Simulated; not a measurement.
Crystals of one structure type (rock salt), relaxed and computed with an electronic-structure code at the PBE level (PAW).

| crystal | a (Å) | ΔH_f (eV/atom) | spin order and moments (μB) |
|---|---|---|---|
| TiGe | 5.194 | -0.47 | not spin-polarised |
| MnGe | 5.062 | 0.18 | ferromagnetic; net 1.49 per atom; largest site about 3.3 |
| CoGe | 4.815 | 0.24 | moments vanished |
| ZrGe | 5.479 | -0.75 | not spin-polarised |
| GeRh | ___ | ___ | not spin-polarised |
| GePd | 5.215 | -0.12 | not spin-polarised |
| SnGe | 5.802 | 0.17 | not spin-polarised |

Problem. What belongs in the gaps?

Solution. 
- GeRh, a (Å): 5.061
- GeRh, ΔH_f (eV/atom): -0.13

Spin orders computed, not proven ground states: MnGe, rock salt ferromagnetic. Constructed cells (a structure type filled with these elements, in neither database checked): TiGe, rock salt; MnGe, rock salt; CoGe, rock salt; ZrGe, rock salt; GeRh, rock salt; GePd, rock salt; SnGe, rock salt. Began spin-polarised and lost the moments: CoGe, rock salt. Unstable at this level: MnGe, rock salt; CoGe, rock salt. All cells were relaxed under the symmetry of their starts (and spin orders); stability against distortions was not tested throughout. Rows with no word on spin ran without spin polarisation. Spin–orbit coupling is left out wherever it is not named.

Potentials: the later of the program's two PAW sets.

Formation energies count from the lowest solids of the elements computed at the same level, not from gases.
